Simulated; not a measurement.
AlB2:
```
AlB2
1.0
    2.99547     0.00000     0.00000
   -1.49773     2.59415     0.00000
    0.00000     0.00000     3.26216
Al B
1 2
Direct
  0.00000   0.00000   0.00000
  0.66667   0.33333   0.50000
  0.33333   0.66667   0.50000
```

Relaxed with r²SCAN. Special points in fractions of this cell's reciprocal vectors: Γ (0.000, 0.000, 0.000); M (0.500, 0.000, 0.000); K (0.333, 0.333, 0.000); A (0.000, 0.000, 0.500); L (0.500, 0.000, 0.500); H (0.333, 0.333, 0.500).

Task: List the band energies nearest the Fermi level at these points for r²SCAN in a plane-wave PAW code.

Result: In eV from the Fermi level; about four levels below and three above (degenerate sets whole), none deeper than 8.9 eV; … stands for higher levels left out; points with the same levels are listed once.

```csv
k,below,above
Γ,-5.73 -1.87 -1.87 -0.80,3.40 3.40 7.15
M,-5.15 -1.73,0.98 1.25 3.38
K,–,0.10 0.10 4.34 4.34
A,-1.15 -1.15,4.50 4.50 6.83
L,-7.59 -5.46 -4.42,3.80 4.99 5.27
H,-8.76 -5.78 -5.78 -1.51,9.63 …
```

Space group P6/mmm. Symmetry was held in the r²SCAN relaxation; of distortions, only those at the zone centre were tested.

Potentials: the later of the program's two PAW sets.
